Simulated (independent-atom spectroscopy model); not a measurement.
Model calculation of the angle-resolved photoelectron peak ratio of a uniform film on a substrate, with effective attenuation lengths from TPP-2M inelastic mean free paths (nominal band gaps) corrected for elastic scattering by the single-scattering albedo, Dirac-Hartree-Slater cross sections, magic-angle geometry in the dipole approximation. Angles are from the surface normal. Film Co (8.21 g/cm³) on GaAs (5.32 g/cm³), photon energy 1253.6 eV, peaks Co 2p3/2 (film) and As 3p3/2 (substrate).

Attenuation lengths: 0.683 nm for the film peak in the film, 1.38 nm for the substrate peak in the film and 1.98 nm in the substrate.

**Question.** The model is R = R∞·[1 − exp(−d/(L_f cos θ))]/exp(−d/(L_s cos θ)), with L_f and L_s the lengths of the film and substrate peaks in the film, and R∞ = 6.412 the ratio of the two bulk signals. How thick is the film?

```tsv
emission angle (°)	film/substrate ratio
0	4.58
10	4.66
20	4.89
30	5.32
40	6.06
45	6.60
50	7.32
55	8.30
```

**Answer.** d = 0.48 nm. At normal emission 1 − exp(−d/L_f) = 0.505 and exp(−d/L_s) = 0.707, which gives R ≈ 4.58.
